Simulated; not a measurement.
Input for the program (plane-wave DFT, PAW):

```yaml
crystal:
  lattice:
    - [3.2586420082, 0.0, 0.0]
    - [-1.6293210041, 2.8220667609, 0.0]
    - [0.0, 0.0, 10.7692147568]
  atoms:
    - { symbol: "Y", position: [0.66666667, 0.33333333, 0.5] }
    - { symbol: Zn, position: [0.66666667, 0.33333333, 0.0] }
    - { symbol: Zn, position: [0.33333333, 0.66666667, 0.242118] }
    - { symbol: Zn, position: [0.33333333, 0.66666667, 0.757882] }
basis:
  ecutwfc: 420
kpoints:
  mp_grid: { grid: [15, 15, 4] }
hamiltonian:
  xc: pbesol
scf:
  occupations: { method: gaussian, width: 0.1 }
output:
  forces: true
  stress: true
  eigenvalues: true
  populations: true
```

Command:
```bash
dft run input.yaml --threads 1 --pin off --max-ram 1331MiB --backend cpu --events-out ev --progress --plain --runs-dir out
```

Method: DFT PBEsol, scalar-relativistic, plane waves, PAW.

Part of what the program printed, abridged:

```
Pseudopotentials: kind: paw
Pseudopotential: Y, paw, valence charge 11, recommended cutoff 420 eV (normal)
Pseudopotential: Zn, paw, valence charge 12, recommended cutoff 420 eV (normal)
Functional definition: PBEsol
Crystal: 4 atoms, lattice volume = 99.035 Å³
Basis set: ecut = 420 eV, 1955 PW (Γ), exchange–correlation on 48×48×144 points (8 copies of the dense FFT grid, shifted against one another)
Bands: 29, of which v1, the nominal top of the filled ones, is band 24 counted from 1 (23 counted from 0)
Symmetry: 12 space group operations
Space group: P-6m2 (ITA 187), of the structure as read, at distance tolerance 4.6e-5 Å
k-points: 81 of 900 (time reversal used)
Initial density: superposition of atomic densities (neutral atoms: chi_scale 0, normalization atom), corrected by the library's trained network
Initial wavefunctions: pseudopotential atomic-orbital guess
Functional: x = pbesol(κ = 0.804, μ = 0.12345679), c = pbesol(β = 0.046)
SCF iter   1: F=—  HF=-13636.296544 eV  |F-HF|=—  |Δ(HF+E_count)|=         —  Δρ=2.63e-3  dr2=8.72e-3  ethr=1.77e-3  ⟨swp⟩=5.7  Hψ=9207  notcnv=0
SCF iter   2: F=—  HF=-13636.294031 eV  |F-HF|=—  |Δ(HF+E_count)|=   2.51e-3  Δρ=1.43e-3  dr2=3.57e-3  ethr=1.85e-5  ⟨swp⟩=2.2  Hψ=4405  notcnv=0
SCF iter   3: F=—  HF=-13636.293641 eV  |F-HF|=—  |Δ(HF+E_count)|=   3.90e-4  Δρ=9.01e-4  dr2=1.19e-3  ethr=7.59e-6  ⟨swp⟩=2.6  Hψ=3936  notcnv=0
SCF iter   4: F=—  HF=-13636.293342 eV  |F-HF|=—  |Δ(HF+E_count)|=   3.00e-4  Δρ=3.09e-4  dr2=1.18e-4  ethr=2.52e-6  ⟨swp⟩=2.0  Hψ=3792  notcnv=0
SCF iter   5: F=—  HF=-13636.293341 eV  |F-HF|=—  |Δ(HF+E_count)|=   3.48e-7  Δρ=1.33e-4  dr2=1.76e-5  ethr=2.50e-7  ⟨swp⟩=2.0  Hψ=3604  notcnv=0
SCF iter   6: F=—  HF=-13636.293326 eV  |F-HF|=—  |Δ(HF+E_count)|=   1.48e-5  Δρ=3.35e-5  dr2=1.35e-6  ethr=3.73e-8  ⟨swp⟩=2.0  Hψ=3825  notcnv=0
SCF iter   7: F=—  HF=-13636.293327 eV  |F-HF|=—  |Δ(HF+E_count)|=   4.99e-7  Δρ=4.04e-5  dr2=1.02e-6  ethr=2.86e-9  ⟨swp⟩=2.0  Hψ=3817  notcnv=0
SCF iter   8: F=-13636.293326 eV  HF=-13636.293326 eV  |F-HF|=2.72e-8  |Δ(HF+E_count)|=   6.09e-7  Δρ=6.05e-6  dr2=3.30e-8  ethr=2.13e-10  ⟨swp⟩=5.6  Hψ=10996  notcnv=0
SCF 1 converged in 8 iterations: F = -13636.293326 eV  dr2 = 3.30e-8
SCF converged after 8 iterations
Free energy (F): -13636.293326 eV
Harris-Foulkes:  -13636.293326 eV  (|F-HF|=2.72e-8)
Internal energy: -13636.279620 eV  (E = F + TS)
E sigma→0 (E₀):  -13636.286473 eV
Entropy (-TS):   -0.013706 eV (-3.426 meV/atom)
Fermi energy:    7.132574 eV
--- Per-component energies (eV) ---
  E_band       = -109.118573
  E_kinetic    = 691.639207
  E_local      = -6064.990585  (includes V_loc(G=0)·N_el)
  E_nonlocal   = 1894.738525
  E_hartree    = 2478.954756
  E_xc         = -573.290205
  E_vxc        = -348.160630  (∫ρ·V_xc dr)
  E_paw        = -8144.149808  (= ΣΔE_a)
  E_vpaw       = -1240.264234  (= ΣTr[D̂ρ^β])
  E_aug_tail   = -0.001134  (compensation charges beyond the density's cutoff)
  E_ewald      = -3921.721213
  E_core_change = 2.540838  (= ΣΔE_core)
  E_smearing   = -0.013706  (= −TS)
--- Forces (eV/Å), atoms counted from 1 ---
  atom   1  Y      0.00000000     0.00000000     0.00000000
  atom   2  Zn     0.00000000     0.00000000     0.00000000
  atom   3  Zn     0.00000000     0.00000000     0.00183784
  atom   4  Zn     0.00000000     0.00000000    -0.00183784
--- Stress (GPa, compression-positive) ---
       -5.420642       0.000000       0.000000
        0.000000      -5.420642       0.000000
        0.000000       0.000000     -12.148027
  P = ⅓ Tr σ = -7.6631 GPa (-76.631 kbar)
--- Band table (eV; the first three rows and the last of 81) ---
  k-point 0: bands = ["-35.3700", "-15.4714", "-14.8633", "-14.8633", "0.0357", "0.1500", "0.2002", "0.3309", "0.3309", "0.3366", "0.3398", "0.3398", "0.3680", "0.3680", "0.4497", "0.4497", "0.5067", "0.5067", "0.5804", "0.5804", "1.3566", "2.2857", "5.1680", "6.2219", "8.9828", "9.3137", "9.3137", "11.9435", "11.9435"]
  k-point 1: bands = ["-35.3700", "-15.4714", "-14.8633", "-14.8633", "0.0869", "0.1513", "0.1982", "0.3311", "0.3311", "0.3393", "0.3393", "0.3457", "0.3681", "0.3681", "0.4501", "0.4501", "0.5066", "0.5066", "0.5803", "0.5803", "1.0837", "2.7218", "4.6251", "6.5297", "9.1561", "9.3137", "9.3137", "11.9433", "11.9433"]
  k-point 2: bands = ["-35.3700", "-15.4714", "-14.8633", "-14.8633", "0.1434", "0.1599", "0.1938", "0.3314", "0.3314", "0.3388", "0.3388", "0.3672", "0.3682", "0.3682", "0.4504", "0.4504", "0.5065", "0.5065", "0.5802", "0.5802", "0.8634", "3.2826", "3.9953", "6.7187", "9.3138", "9.3138", "9.3678", "11.9432", "11.9432"]
  k-point 80: bands = ["-35.2139", "-15.5847", "-15.5835", "-15.2761", "0.2231", "0.2491", "0.2834", "0.3207", "0.3249", "0.3321", "0.3752", "0.3800", "0.3853", "0.3968", "0.4729", "0.5254", "0.5346", "0.5403", "0.5972", "5.6841", "6.2323", "6.3848", "6.8962", "7.4038", "7.4048", "7.5850", "8.5446", "8.5842", "9.4477"]
--- Löwdin populations: 4 sites ---
  site symbol q [e]
     0      Y     11.3491
     1     Zn     11.6273
     2     Zn     11.4280
     3     Zn     11.4280
  spilling = 0.024842 (of n_electrons = 47.000000)
```

Self-consistency was reached.

The PBEsol single point behind this (4 atoms in its input) needed 47 s of wall time on one thread (processor not recorded). The program was a development build.
